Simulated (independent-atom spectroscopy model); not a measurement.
**X-ray reflectivity of WSe₂ / MoS₂ / Bi₂Se₃ / Nb / Si**

Calculated: specular X-ray reflectivity by Parratt recursion with Névot-Croce roughness and Henke factors; no beam divergence or background; θ is the grazing angle of incidence, not 2θ. Photon energy 8047.8 eV; layers from the top.

| layer | density (g/cm³) | thickness (nm) | roughness of its top (nm) |
| --- | --- | --- | --- |
| WSe₂ | 8.1 | 55.3 | 0.72 |
| MoS₂ | 4.78 | 10.4 | 0.82 |
| Bi₂Se₃ | 6.32 | 3.85 | 0.91 |
| Nb | 8.23 | 1.9 | 0.63 |
| Si | 2.33 | substrate | 0.63 |

```tsv
θ (°)	log₁₀ R
0.06	-0.01
0.07	-0.01
0.08	-0.01
0.09	-0.01
0.1	-0.02
0.11	-0.02
0.12	-0.02
0.13	-0.02
0.14	-0.02
0.15	-0.02
0.16	-0.03
0.17	-0.03
0.18	-0.03
0.19	-0.03
0.2	-0.03
0.21	-0.04
0.22	-0.04
0.23	-0.04
0.24	-0.05
0.25	-0.05
0.26	-0.05
0.27	-0.06
0.28	-0.06
0.29	-0.07
0.3	-0.08
0.31	-0.08
0.32	-0.09
0.33	-0.11
0.34	-0.13
0.35	-0.16
0.36	-0.22
0.37	-0.35
0.38	-0.49
0.39	-0.61
0.4	-0.87
0.41	-0.81
0.42	-0.84
0.43	-1.17
0.44	-1.22
0.45	-1.06
0.46	-1.17
0.47	-1.45
0.48	-1.46
0.49	-1.37
0.5	-1.48
0.51	-1.67
0.52	-1.60
0.53	-1.51
0.54	-1.64
0.55	-2.03
0.56	-2.04
0.57	-1.68
0.58	-1.58
0.59	-1.76
0.6	-2.32
0.61	-2.53
0.62	-1.93
0.63	-1.74
0.64	-1.83
0.65	-2.23
```

The reflectivity stays below one half from 0.37° on. Away from its ends the grid shows 6 minima deeper than 0.02 in log₁₀ R, and log₁₀ R is -2.2 at 0.65°.
